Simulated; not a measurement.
## Is this K₄CuPb stable against decomposition?

These are results of DFT PBE, scalar-relativistic, plane waves, PAW, not measurements. Settings: cutoff 420 eV, Γ-centred meshes spaced at most about 0.3 Å⁻¹, and about 0.25 Å⁻¹ or finer for metals (2π included), Gaussian smearing. No spin polarisation.

Formation energies are uncorrected and refer to the elements' standard structures at the same level.

All energies are static (0 K, no zero-point motion). These runs have no spin–orbit coupling, which can matter for Pb.

The competitors are the elements and 4 reference phases of this chemical system (from databases or known types: K5Pb24, KPb, KPb2, KPb3), relaxed at the same level; some compounds that the Crystallography Open Database lists (K4Pb9) aren't among them, so the margin is a lower bound.

The candidate was reached from: HfTaB4 type (P6/mmm).

```
K Cu Pb
1.0
     6.09978    0.00000    0.00000
    -3.04989    5.28257    0.00000
     0.00000    0.00000    7.18515
K Cu Pb
4 1 1
Cartesian
  0.0000 3.5217 5.3435
  0.0000 3.5217 1.8417
  3.0499 1.7609 5.3435
  3.0499 1.7609 1.8417
  0.0000 0.0000 0.0000
  0.0000 0.0000 3.5926
```

**Question.** Is it stable, and against what?

**Answer.** Not stable. Its formation energy is 0.224 eV/atom. The lowest competing mixture at this composition is this:

| phase | space group | source | share of atoms | ΔE_f (eV/atom) |
| --- | --- | --- | --- | --- |
| K | - | element | 0.5000 | -0.0013 |
| Cu | - | element | 0.1667 | -0.0001 |
| KPb | I4_1/acd (No. 142) | Materials Project | 0.3333 | -0.244 |

The lowest database cells of K (-0.0013) and Cu (-0.0001) lie slightly below the reference, hence the non-zero entries.

The mixture lies at -0.082 eV/atom, and the candidate lies at least 0.31 eV/atom above it. The candidate matches no cell in the subsets of the Crystallography Open Database and the Materials Project at hand. The margin is far too high for a likely synthesis.
